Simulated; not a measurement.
Ce:
```yaml
crystal:
  lattice:
    - [0.00000, 2.26026, 2.26026]
    - [2.26026, 0.00000, 2.26026]
    - [2.26026, 2.26026, 0.00000]
  atoms:
    - { symbol: Ce, position: [0.00000, 0.00000, 0.00000] }
```

Relaxed with LDA. Special points in fractions of this cell's reciprocal vectors: Γ (0.000, 0.000, 0.000); X (0.500, 0.000, 0.500); U (0.625, 0.250, 0.625); K (0.375, 0.375, 0.750); L (0.500, 0.500, 0.500); W (0.500, 0.250, 0.750).

**Question.** List the band energies nearest the Fermi level at these points for LDA in a plane-wave PAW code.

**Answer.** In eV from the Fermi level; about four levels below and three above (degenerate sets whole), none deeper than 8.9 eV; points with the same levels are listed once.

```
k              below           above
-  -----------------  --------------
Γ        -2.49 -0.38  0.39 0.39 0.39
X        -3.49 -2.84  0.52 0.69 0.69
U        -2.63 -0.53  0.47 0.68 0.68
L        -2.33 -0.29  0.46 0.46 0.91
W  -1.41 -0.05 -0.05  0.14 0.79 0.79
```

Space group Fm-3m (fcc (Cu type)). The cell was relaxed with LDA under the symmetry of its start. The workflow began spin-polarised and lost its moments. The volume lies over 15 % below that of the usual cell of this phase: another minimum, or an error of the functional. The 4f shell is in the valence. No Hubbard U is applied. Spin–orbit coupling is left out wherever it is not named.

Potentials: the later of the program's two PAW sets.
